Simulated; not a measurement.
The relaxed structure here is a generated cell of WSe2: the first start was made by placing the elements on the sites of a structure type, and the end was not matched to a known phase here, so it may be hypothetical. Known forms of WSe2 include space group No. 194.

A relaxed structure of WSe2. All values below come from PBE (plane waves to 420 eV, PAW, scalar-relativistic).

```cif
data_Se8W4
_chemical_formula_sum 'W4 Se8'
_space_group_name_H-M_alt 'P 1'
_space_group_IT_number 1
_cell_length_a 7.04086
_cell_length_b 7.04086
_cell_length_c 7.04086
_cell_angle_alpha 60.000
_cell_angle_beta 60.000
_cell_angle_gamma 60.000
loop_
_space_group_symop_operation_xyz
  'x, y, z'
loop_
_atom_site_label
_atom_site_type_symbol
_atom_site_fract_x
_atom_site_fract_y
_atom_site_fract_z
_atom_site_occupancy
W1 W 0.12500 0.12500 0.12500 1
W2 W 0.62500 0.12500 0.12500 1
W3 W 0.12500 0.62500 0.12500 1
W4 W 0.12500 0.12500 0.62500 1
Se1 Se 0.38268 0.38268 0.38268 1
Se2 Se 0.85196 0.38268 0.38268 1
Se3 Se 0.38268 0.85196 0.38268 1
Se4 Se 0.38268 0.38268 0.85196 1
Se5 Se 0.86732 0.86732 0.86732 1
Se6 Se 0.39804 0.86732 0.86732 1
Se7 Se 0.86732 0.39804 0.86732 1
Se8 Se 0.86732 0.86732 0.39804 1
```

**Question.** Determine the symmetry and give the standard cell with its independent sites.

**Answer.** Space group Fd-3m, origin choice 1 (No. 227); a = b = c = 9.9573 Å, α = β = γ = 90.00°

| atom | site | symmetry | x | y | z |
|---|---|---|---|---|---|
| W | 16d | .-3m | 0.6250 | 0.6250 | 0.6250 |
| Se | 32e | .3m | 0.3673 | 0.3673 | 0.3673 |

This is the AFLOW prototype AB2_cF48_227_c_e (as in Ti2C).

**Question.** Give the shortest distances between elements (the closest pairs, up to four, under 3.6 Å).

**Answer.** Se–W 2.57 Å; Se–Se 3.30 Å; W–W 3.52 Å.

```json
{
  "volume_per_atom": "20.57 Å³",
  "density": "9.20 g/cm³",
  "band_gap": "no gap (metallic)",
  "Density of states at the Fermi level": "about 0.70 states/eV/atom (0.05 eV Fermi–Dirac broadening, 7×7×7 k-mesh)"
}
```

The calculation was run without spin polarisation, so it does not show whether this metallic cell would be magnetic.

The run could not lose the symmetry of its start, so the end can be a saddle point.
